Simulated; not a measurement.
CdPd: energy along a strain

CdPd, P4/mmm, a = 3.028 Å, c = 3.631 Å (as given, not relaxed at this level: 6.2 GPa). The structure is a COD entry; whether it is the stable form wasn't checked. The program: PBE, PAW, 420 eV, Γ-centred 16×16×14 mesh on 2 atoms, Gaussian smearing 0.15 eV; no spin polarisation. Cell vectors (Å): 3.028 0.000 0.000; 0.000 3.028 0.000; 0.000 0.000 3.631. The cell is strained by x per cent times the pattern (1 1 0 0 0 0) in the order xx yy zz yz xz xy (engineering shears), with fractional coordinates held. y is the free energy over the start, V0 = 16.642 Å³/atom.

| x (%) | y (meV/atom) |
| --- | --- |
| -4.00 | 104.69 |
| -3.00 | 67.12 |
| -2.00 | ? |
| 0.00 | 0.00 |
| 1.00 | -9.46 |
| 2.00 | -13.52 |
| 3.00 | -12.73 |
| 4.00 | -7.60 |

**Question.** Fit y = c1 x + c2 x² + c3 x³ to the other rows, get the stiffness along the pattern, and predict the missing energy.

**Answer.** Least squares on the rows shown. y = −12.391 x + 3.0309 x² − 0.10272 x³. The clamped-ion stiffness p·C·p = 2 × 30.31 eV × 160.2 / 16.642 Å³ = 584 GPa (second derivative at the start, which stands under stress). At x = -2.00 the fit asked for gives 37.73 meV/atom. The run gave 37.63 meV/atom, so the fit is 0.10 meV/atom too high, within twice the rms miss on the fitted rows (0.06 meV/atom).

Time and hardware: 8 of the runs behind this (PBE single point; inputs of 2 atoms) took 18 to 21 s of wall time each (median 20 s), on one thread (processor not recorded). The program was a development build.
